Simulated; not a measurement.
Start of a relaxation of W3C4:

```cif
data_structure
_symmetry_space_group_name_H-M 'Fd-3m:1'
_symmetry_Int_Tables_number 227
_cell_length_a 8.7443
_cell_length_b 8.7443
_cell_length_c 8.7443
_cell_angle_alpha 90.000
_cell_angle_beta 90.000
_cell_angle_gamma 90.000
_cell_volume 668.61
loop_
_atom_site_label
_atom_site_type_symbol
_atom_site_symmetry_multiplicity
_atom_site_Wyckoff_symbol
_atom_site_fract_x
_atom_site_fract_y
_atom_site_fract_z
_atom_site_occupancy
W1 W 16 c 0.87500 0.87500 0.12500 1
W2 W 8 b 0.00000 0.00000 0.50000 1
C1 C 32 e 0.36604 0.36604 0.36604 1
```

The calculation used an electronic-structure code, DFT PBE, scalar-relativistic, plane waves, PAW. Cutoff 420 eV, Gaussian smearing, Γ-centred meshes. Cell and atoms relax first on a coarse mesh and then on a finer one. In between, the cell is made exact in the group found at 0.06 Å. In metals the finer mesh still leaves noise of several meV/atom or more. The steps can't lower the symmetry of their start. No spin polarisation.

A guess keeps its type if space group and coordination stay and the shape of the cell changes little (axis ratios within about 15 %, angles within 6°); the volume may change.

Task: Does it keep its structure type, or change into something else?

Result: It keeps its type. The symmetry stays Fd-3m (No. 227). The volume per atom grows by 1.2 %, from 11.9 to 12.1 Å³. The shortest distance goes from 2.03 Å (W–C) to 1.97 Å (W–C). Counting neighbours within 15 % of an atom's shortest distance, the start has C 4, W 4/6 and the end C 4, W 4/6.

Formation energies are uncorrected and refer to the elements' standard structures at the same level.

Task: At what energy does it end?

Result: +0.81 eV/atom. It can't be a ground state, since the elements alone are lower.

The last run used an 8×8×8 mesh for its 14-atom cell and Gaussian smearing of 0.10 eV. Spin–orbit coupling, which can matter for W, is left out. The reference form of C is held partly by dispersion forces, which this level lacks. A structure relaxed within its symmetry needn't be a true minimum.

In counts of neighbours, a slash parts the counts of unlike sites.

Wall time of the runs with 14 atoms in the input, where recorded: PBE single point, 11 s; PBE cell relaxation (2 runs), 54 s to 1.7 min each. They ran on one thread of Arm Neoverse N1. Launch command: `dft run input.yaml --threads 1 --pin off --max-ram 2560MiB --backend cpu --events-out ev --progress --plain --runs-dir out`. This isn't a like-for-like benchmark. The hosts were shared with other jobs. The program was a development build.
